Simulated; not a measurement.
# Is this Cd3Te stable against decomposition?

The calculation used DFT PBE, scalar-relativistic, plane waves, PAW. Settings: cutoff 420 eV, Γ-centred meshes spaced at most about 0.3 Å⁻¹, and about 0.25 Å⁻¹ or finer for metals (2π included), Gaussian smearing. No spin polarisation.

Formation energies are uncorrected and refer to the elements' standard structures at the same level.

All energies are static (0 K, no zero-point motion). These runs have no spin–orbit coupling, which can matter for Te. The reference form of Te is held partly by dispersion forces, which this level lacks.

The competitors are the elements and 2 reference phases of this chemical system (from databases or known types: CdTe, CdTe2), relaxed at the same level; other known phases may be missing.

The candidate was reached from: YPd3 type (Pm-3m).

```cif
data_structure
_symmetry_space_group_name_H-M 'Pm-3m'
_symmetry_Int_Tables_number 221
_cell_length_a 4.6930
_cell_length_b 4.6930
_cell_length_c 4.6930
_cell_angle_alpha 90.000
_cell_angle_beta 90.000
_cell_angle_gamma 90.000
_cell_volume 103.36
loop_
_atom_site_label
_atom_site_type_symbol
_atom_site_symmetry_multiplicity
_atom_site_Wyckoff_symbol
_atom_site_fract_x
_atom_site_fract_y
_atom_site_fract_z
_atom_site_occupancy
Cd1 Cd 3 c 0.50000 0.50000 0.00000 1
Te1 Te 1 a 0.00000 0.00000 0.00000 1
```

**Question.** Is it stable, and against what?

**Answer.** Not stable. Its formation energy is 0.068 eV/atom. The lowest competing mixture at this composition is this:

```tsv
phase	space group	source	share of atoms	ΔE_f (eV/atom)
Cd	-	element	0.5000	-0.0060
CdTe	F-43m (No. 216)	COD	0.5000	-0.464
```

The lowest database cell of Cd (-0.0060) lies slightly below the reference, hence the non-zero entry.

The mixture lies at -0.235 eV/atom, and the candidate lies 0.30 eV/atom above it. The candidate matches no cell in the subsets of the Crystallography Open Database and the Materials Project at hand. A phase this far over the hull is unlikely to be made. It has the Cu3Au (L1_2) type.
